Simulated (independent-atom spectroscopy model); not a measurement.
**X-ray reflectivity of Ta / ZnO / SiC**

Model calculation of the specular X-ray reflectivity by Parratt recursion with Névot-Croce roughness and Henke factors; no beam divergence or background; θ is the grazing angle of incidence, not 2θ. Photon energy 8047.8 eV; layers from the top.

```csv
layer,density (g/cm³),thickness (nm),roughness of its top (nm)
Ta,16.17,12.6,0.17
ZnO,5.55,2.88,0.65
SiC,3.21,substrate,0.44
```

(θ (°), log₁₀ R): (0.100, -0.01), (0.150, -0.02), (0.200, -0.03), (0.250, -0.04), (0.300, -0.05), (0.350, -0.07), (0.400, -0.10), (0.450, -0.15), (0.500, -0.27), (0.550, -0.62), (0.600, -1.38), (0.650, -1.36), (0.700, -1.28), (0.750, -1.45), (0.800, -1.80), (0.850, -2.22), (0.900, -2.29), (0.950, -2.13), (1.000, -2.08), (1.050, -2.17), (1.100, -2.43), (1.150, -2.81), (1.200, -2.98), (1.250, -2.75), (1.300, -2.61), (1.350, -2.64), (1.400, -2.84), (1.450, -3.19), (1.500, -3.43), (1.550, -3.25), (1.600, -3.08), (1.650, -3.08), (1.700, -3.22), (1.750, -3.46), (1.800, -3.65), (1.850, -3.61), (1.900, -3.52), (1.950, -3.51), (2.000, -3.59), (2.050, -3.72)

The reflectivity stays below one half from 0.55° on. Away from its ends the grid shows 5 minima deeper than 0.02 in log₁₀ R, and log₁₀ R is -3.7 at 2.05°.
